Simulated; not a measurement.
MoAs₄Ge₂:
```xyz
7
Lattice="3.6883 0.0000 0.0000 -1.8441 3.1941 0.0000 0.0000 0.0000 47.0000" Properties=species:S:1:pos:R:3 pbc="T T F"
As     0.0000     2.1294    18.4109
Ge     1.8441     1.0647    19.5880
As     1.8441     1.0647    22.0340
Mo     0.0000     0.0000    23.5000
As     1.8441     1.0647    24.9660
Ge     1.8441     1.0647    27.4120
As     0.0000     2.1294    28.5891
```
Free-standing layer in the xy plane with vacuum along z and no interaction between images.

Relaxed with PBE. Special points in fractions of this cell's reciprocal vectors: Γ (0.000, 0.000, 0.000); M (0.500, 0.000, 0.000); K (0.333, 0.333, 0.000).

Problem. List the band energies nearest the valence-band maximum at these points for PBE with spin–orbit coupling (plane waves, PAW).

Solution. In eV from the valence-band maximum; about four levels below and three above (degenerate sets whole), none deeper than 8.9 eV; points with the same levels are listed once.

```tsv
k	below	above
Γ	-0.16 -0.16 -0.01 -0.01	1.89 1.89 1.92 1.92
M	-0.81 -0.81 -0.72 -0.72	1.00 1.00 1.20 1.20
K	-1.63 -1.56 -0.20 -0.01	0.42 0.43 0.63
```

Space group P-6m2 (MA2Z4 (prismatic core, outer Z over the empty site)-type). The layer was typed in or built on a layer type; whether it exists free-standing was not checked. The cell was relaxed with PBE under the symmetry of its start; whether a distortion lowers the energy is not shown. No spin polarisation was allowed.

Potentials: the later of the program's two PAW sets.
